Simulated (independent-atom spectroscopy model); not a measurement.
# Angle-resolved photoemission from 0.73 nm Fe on GaAs

Model calculation of the angle-resolved photoelectron peak ratio of a uniform film on a substrate, with effective attenuation lengths from TPP-2M inelastic mean free paths (nominal band gaps) corrected for elastic scattering by the single-scattering albedo, Dirac-Hartree-Slater cross sections, magic-angle geometry in the dipole approximation. Angles are from the surface normal. Film Fe (7.13 g/cm³) on GaAs (5.32 g/cm³), photon energy 1486.7 eV, peaks Fe 2p3/2 (film) and Ga 2p3/2 (substrate).

Attenuation lengths: 1.10 nm for the film peak in the film, 0.607 nm for the substrate peak in the film and 0.826 nm in the substrate.

The ratio is R = R∞·[1 − exp(−d/(L_f cos θ))]/exp(−d/(L_s cos θ)), with L_f and L_s the first two lengths and R∞ = 2.272 the ratio of the bulk signals, which holds the third.

```
emission angle (°)  film/substrate ratio
                 0                  3.67
                10                  3.78
                20                  4.14
                30                  4.88
                40                  6.33
                45                  7.58
                50                  9.51
                55                  12.7
```
